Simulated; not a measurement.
Li:
```
CELL_PARAMETERS angstrom
      1.52827     0.88234     7.50202
     -1.52827     0.88234     7.50202
      0.00000    -1.76469     7.50202
ATOMIC_POSITIONS crystal
  Li 0.77775 0.77775 0.77775
  Li 0.22225 0.22225 0.22225
  Li 0.00000 0.00000 0.00000
```

Relaxed with PBE. Special points in fractions of this cell's reciprocal vectors: Γ (0.000, 0.000, 0.000); T (0.500, 0.500, 0.500); H2 (0.824, 0.176, 0.500); H0 (0.500, -0.176, 0.176); L (0.500, 0.000, 0.000); S0 (0.338, -0.338, 0.000); S2 (0.662, 0.000, 0.338); F (0.500, 0.000, 0.500).

Question: List the band energies nearest the Fermi level at these points for DFT-PBE with PAW potentials.

Answer: In eV from the Fermi level; about four levels below and three above (degenerate sets whole), none deeper than 8.9 eV; points with the same levels are listed once.

```tsv
k	below	above
Γ	-3.57 -1.61 -1.61	5.67 5.67 12.86 12.86
T	-3.08 -3.08 -0.02	2.90 10.49 10.50
H2	–	1.51 1.83 2.17
L	-0.06	0.83 1.05 3.74
S0	–	1.51 1.97 2.17
F	–	0.24 0.32 1.18
```

Space group R-3m (9R (Sm type)). The workflow started from a Materials Project entry (that database holds measured and hypothetical structures alike); the Crystallography Open Database files this formula in space group No. 166, but the cells were not matched. It is not the phase usual at ambient conditions (space group No. 229). The PBE relaxation kept the symmetry of its start; its stability against distortions is not shown here.

Potentials: the later of the program's two PAW sets.
